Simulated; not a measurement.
In2Ge2O7 in space group C2/m (No. 12; Pearson symbol mS22) at seven volumes, the unnamed program at the r²SCAN level (PAW), shape and atoms relaxed at each. One row is withheld.

```
V (Å³/atom)  P (GPa)  gap on the k-mesh (eV)
-----------  -------  ----------------------
11.807         14.63                    3.24
12.197          9.54                    3.16
12.586          4.61                    2.98
12.975          0.00                    2.75
13.364             ?                       ?
13.754         -7.80                    2.25
14.143        -10.93                    2.02
```

### Question
Fit the shown pressures and predict the withheld one.

### Answer
Third-order Birch–Murnaghan: P = (3/2)B₀(x^(7/2) − x^(5/2))[1 + (3/4)(B′ − 4)(x − 1)] with x = (V₀/V)^(2/3). Least squares on the six rows gives V₀ = 12.984 Å³/atom, B₀ = 141.6 GPa, B′ = 2.04. At V = 13.364, x = 0.9810 and P = -3.96 GPa. The run itself gave -4.15 GPa.

### Question
Do the same for the gap.

### Answer
A parabola in y = ln(V/V₀) gives E_g = 2.76 + (-7.2)y + (-20)y² eV; at y = 0.0288 that is 2.54 eV. The run gave 2.50 eV.

The first step of the workflow began from a Materials Project structure, measured or hypothetical; the Crystallography Open Database files this formula in space group No. 12, but the cells were not matched. Its standing as an ambient phase is unchecked. Symmetry was held in the r²SCAN relaxation; whether a distortion lowers the energy is not shown. Scalar-relativistic: spin–orbit coupling is off unless named, which matters more the heavier the elements.

Potentials: the later of the program's two PAW sets.
